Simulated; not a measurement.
KF (CsCl type, space group No. 221) at seven volumes, r²SCAN (plane waves, PAW), scaled uniformly. One row is withheld.

```tsv
V (Å³/atom)	P (GPa)	gap on the k-mesh (eV)
14.623	5.08	8.55
15.105	?	?
15.587	1.40	7.99
16.069	0.00	7.73
16.551	-1.17	7.50
17.033	-2.15	7.28
17.515	-2.96	7.07
```

**Question.** Fit the shown pressures and predict the withheld one.

**Answer.** P = (3/2)B₀(x^(7/2) − x^(5/2))[1 + (3/4)(B′ − 4)(x − 1)] with x = (V₀/V)^(2/3). Least squares on the six rows gives V₀ = 16.069 Å³/atom, B₀ = 42.6 GPa, B′ = 4.98. At V = 15.105, x = 1.0421 and P = 3.08 GPa. The run itself gave 3.07 GPa.

**Question.** Do the same for the gap.

**Answer.** A parabola in y = ln(V/V₀) gives E_g = 7.73 + (-8.2)y + (5)y² eV; at y = -0.0619 that is 8.26 eV. The run gave 8.26 eV.

Space group Pm-3m (CsCl type). The workflow started from a Materials Project entry (that database holds measured and hypothetical structures alike); the Crystallography Open Database copy checked does not list it. It is not the phase usual at ambient conditions (space group No. 225). The r²SCAN relaxation kept the symmetry of its start; phonons on a q-mesh show no instability.

Potentials: the later of the program's two PAW sets.
